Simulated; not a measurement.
Data:

BeO:
```cif
data_Be2O2
_chemical_formula_sum 'Be2 O2'
_space_group_name_H-M_alt 'P63mc'
_space_group_IT_number 186
_space_group_name_Hall 'P 6c -2c'
_cell_length_a 2.71175
_cell_length_b 2.71175
_cell_length_c 4.40444
_cell_angle_alpha 90.000
_cell_angle_beta 90.000
_cell_angle_gamma 120.000
loop_
_atom_site_label
_atom_site_type_symbol
_atom_site_symmetry_multiplicity
_atom_site_Wyckoff_symbol
_atom_site_fract_x
_atom_site_fract_y
_atom_site_fract_z
_atom_site_occupancy
Be1 Be 2 b 0.66667 0.33333 0.00011 1
O1 O 2 b 0.66667 0.33333 0.37789 1
```

This is the PBE-relaxed structure.

Task: All from the unnamed program at the PBE level (PAW), unless another level is named. Estimate the band gap.

Result: 7.45 eV (direct).

Task: What about the formation energy from the elements (no fitted shifts)?

Result: -2.72 eV/atom.

Task: Predict the weight of the conduction-edge state by species (Voronoi cells).

Result: O 53 %, Be 47 %.

Task: Give the valence-band maximum.

Result: at Γ.

Space group P6_3mc (wurtzite). The cell was relaxed with PBE under the symmetry of its start; phonons on a q-mesh show no instability. The references are the lowest solids computed at this level, not always the standard phases (solids in place of the gases).

Potentials: the later of the program's two PAW sets.
